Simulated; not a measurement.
Here is the system:

Starting cell, SiO₂ (space group C222_1):

```xyz
12
Lattice="2.4500 -4.4019 0.0000 2.4500 4.4019 0.0000 0.0000 0.0000 8.1374" Properties=species:S:1:pos:R:3 pbc="T T T"
Si     2.9230     1.4421     0.5110
Si     1.9771    -1.4421     4.5797
Si     2.9230    -1.4421     7.6264
Si     1.9771     1.4421     3.5577
O      1.7058     1.9324     7.7165
O      3.1942    -1.9324     3.6478
O      1.7058    -1.9324     0.4208
O      3.1942     1.9324     4.4895
O      2.4500    -1.3567     6.1030
O      2.4500     1.3567     2.0343
O      1.4840     0.0000     4.0687
O      3.4160     0.0000     0.0000
```

A phonon eigenvector at Γ is frozen into this cell: atom i moves by Q times the vector below, so Q is the largest atomic displacement, in Å. The cell is held.

```
atom       x       y       z
----  ------  ------  ------
Si1   -0.097   0.463  -0.173
Si2    0.097  -0.463  -0.173
Si3    0.097   0.463  -0.173
Si4   -0.097  -0.463  -0.173
O5    -0.734  -0.657   0.174
O6     0.734   0.657   0.174
O7     0.734  -0.657   0.174
O8    -0.734   0.657   0.174
O9     0.017   0.000  -0.110
O10   -0.017   0.000  -0.110
O11    0.000  -0.179   0.370
O12    0.000   0.179   0.370
```

Method: LDA (plane waves to 420 eV, PAW, scalar-relativistic). k mesh 6×6×4 (Γ-centred), Fermi-Dirac smearing 0.05 eV. Energies are smeared free energies. SiO2 was relaxed with its symmetry unable to fall. This is one of several known forms of SiO2; the measured ambient cells at hand have space group No. 92 or 136 or 152 or 180. ΔE is measured from the undisplaced structure.

The scan covers Q from -0.100 to 0.100 Å in 13 points.

Problem. Which space group does the distorted structure have?

Solution. P2_1 (No. 4), lowered from C222_1.

Problem. Is the energy the same for equal positive and negative displacements?

Solution. Even: the same for both signs.

Problem. What is the energy change at Q = 0.100 Å?

Solution. 307 meV/cell.

Problem. What harmonic wavenumber does the curvature at Q = 0 give?

Solution. 410 cm⁻¹.

(A displaced cell: forces are minus the slopes of the energy, force constants its curvatures, and phonons follow from these.)
